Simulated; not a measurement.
# From the elastic tensor of ScIr at 2 GPa (stress–strain coefficients) to moduli and sound speeds

Computed with DFT PBEsol, scalar-relativistic, plane waves, PAW. Cutoff 420 eV, 14×14×14 k-points (Γ-centred), Fermi-Dirac smearing of 0.15 eV. No spin polarisation.

Symmetry: Pm-3m, No. 221, cubic system. Conventional cell: a = 3.178 Å, b = 3.178 Å, c = 3.178 Å, α = 90.00°, β = 90.00°, γ = 90.00°. Sc (site symmetry m-3m) is surrounded by 8 Ir at 2.75 Å. Ir (site symmetry m-3m) has 8 Sc at 2.75 Å as nearest neighbours.

In a metal, frequencies and elastic constants depend on the k mesh and the smearing, soft modes and shear constants most. Spin–orbit coupling is left out, which can shift energies with elements as heavy as these.

Relaxed-ion constants (GPa, on the Cartesian axes of the calculation):
C11 = 228.6, C12 = 171.2, C13 = 171.2, C22 = 228.6, C23 = 171.2, C33 = 228.6, C44 = 93.2, C55 = 93.2, C66 = 93.2 GPa; the others vanish.

Density 12.267 g/cm³; 2 atoms in 32.10 Å³.

The values that follow are for a polycrystal of randomly turned grains, by Hill's mean where one number stands. In a crystal this anisotropic the Voigt and Reuss bounds lie far apart, so Hill's mean and the sound speeds and Debye temperature from it are rough.

With S = C⁻¹: B_V = (C11+C22+C33+2(C12+C13+C23))/9, G_V = (C11+C22+C33−C12−C13−C23+3(C44+C55+C66))/15, 1/B_R = S11+S22+S33+2(S12+S13+S23), 15/G_R = 4(S11+S22+S33−S12−S13−S23)+3(S44+S55+S66); Hill is their mean. Then v_l = √((B+4G/3)/ρ), v_t = √(G/ρ), v_m = [(2/v_t³+1/v_l³)/3]^(−1/3) and Θ = (ħ/k_B)·v_m·(6π²n/V)^(1/3) for n atoms in the volume V; E = 9BG/(3B+G), ν = (3B−2G)/(2(3B+G)) and A^U = 5G_V/G_R + B_V/B_R − 6.

* Bulk modulus, Voigt / Reuss / Hill: 190.3 / 190.3 / 190.3 GPa
* Shear modulus, Voigt / Reuss / Hill: 67.4 / 49.1 / 58.3 GPa
* Young's modulus: 159 GPa
* Poisson ratio: 0.361
* Pugh ratio B/G: 3.27
* Universal anisotropy index: 1.87
* Longitudinal and transverse sound speeds: 4674 and 2179 m/s
* Debye temperature from the mean sound speed: 290 K

Cost: 1 run of about 2.7 core-minutes, on Arm Neoverse N1 (shared hosts).